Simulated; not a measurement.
A starting guess for CdGaO$_{3}$:

```yaml
crystal:
  lattice:
    - [3.87980, 0.00000, 0.00000]
    - [0.00000, 3.87980, 0.00000]
    - [0.00000, 0.00000, 4.28610]
  atoms:
    - { symbol: Ga, position: [0.50000, 0.50000, 0.58251] }
    - { symbol: Cd, position: [0.00000, 0.00000, 0.12359] }
    - { symbol: O, position: [0.00000, 0.50000, 0.49416] }
    - { symbol: O, position: [0.50000, 0.00000, 0.49416] }
    - { symbol: O, position: [0.50000, 0.50000, 0.99578] }
```

**Question.** What pressure and largest force component does r²SCAN+D4 (plane waves, PAW) find here?

**Answer.** -11.6 GPa and 2.03 eV/Å.

**Question.** Cell and atoms are relaxed under the start's symmetry. What changes?

**Answer.** The volume shrinks by 6.7 % and the energy changes by -172 meV/atom; space group P4mm. Structure at the end of this first relaxation, on a coarse k-mesh:
```yaml
crystal:
  lattice:
    - [3.44360, 0.00000, 0.00000]
    - [0.00000, 3.44360, 0.00000]
    - [0.00000, 0.00000, 5.07731]
  atoms:
    - { symbol: Ga, position: [0.50000, 0.50000, 0.62614] }
    - { symbol: Cd, position: [0.00000, 0.00000, 0.14259] }
    - { symbol: O, position: [0.00000, 0.50000, 0.46893] }
    - { symbol: O, position: [0.50000, 0.00000, 0.46893] }
    - { symbol: O, position: [0.50000, 0.50000, 0.98362] }
```

The start of the workflow was typed in or built on a structure type; neither database checked (COD, Materials Project) lists it. Whether it is the stable phase at ambient conditions was not checked. The cell holds an odd number of electrons and was run without spin polarisation, as a non-magnetic metal; magnetic states were not tried. The cell was relaxed with r²SCAN+D4 under the symmetry of its start; its stability against distortions is not shown here.

Potentials: the later of the program's two PAW sets.
